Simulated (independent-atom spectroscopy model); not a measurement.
# Angle-resolved photoemission from 1.3 nm Ir on Al₂O₃

Simulated: angle-resolved photoelectron peak ratio of a uniform film on a substrate, with effective attenuation lengths from TPP-2M inelastic mean free paths (nominal band gaps) corrected for elastic scattering by the single-scattering albedo, Dirac-Hartree-Slater cross sections, magic-angle geometry in the dipole approximation. Angles are from the surface normal. Film Ir (20.83 g/cm³) on Al₂O₃ (3.95 g/cm³), photon energy 1486.7 eV, peaks Ir 4d5/2 (film) and O 1s (substrate).

Attenuation lengths: 1.05 nm for the film peak in the film, 0.890 nm for the substrate peak in the film and 2.06 nm in the substrate.

The ratio is R = R∞·[1 − exp(−d/(L_f cos θ))]/exp(−d/(L_s cos θ)), with L_f and L_s the first two lengths and R∞ = 1.779 the ratio of the bulk signals, which holds the third.

```
emission angle (°)  film/substrate ratio
                 0                  5.44
                10                  5.60
                20                  6.16
                30                  7.30
                40                  9.58
                45                  11.6
                50                  14.7
                55                  20.1
```
